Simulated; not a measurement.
Q: AuI in space group P4_2/ncm (No. 138; Au on 4c, I on 4e) is relaxed with r²SCAN+D4 in a plane-wave PAW code. What lattice parameters of the conventional cell result?

A: a = 4.313 Å, c = 14.125 Å.

Q: Give the free coordinates with the occupied sites.

A: In one choice of origin and axes:

```
atom  site  symmetry       x       y       z
----  ----  --------  ------  ------  ------
Au      4c     ..2/m  0.2500  0.2500  0.2500
I       4e      2.mm  0.0000  0.5000  0.0987
```

Q: Is it a metal or does it have a gap at this level?

A: A gap of 1.76 eV, indirect.

The first step of the workflow began from a Materials Project structure, measured or hypothetical; the Crystallography Open Database files this formula in space group No. 138, but the cells were not matched. Whether it is the stable phase at ambient conditions was not checked. The cell was relaxed with r²SCAN+D4 under the symmetry of its start; its stability against distortions is not shown here. Spin–orbit coupling is left out wherever it is not named.

Potentials: the later of the program's two PAW sets.
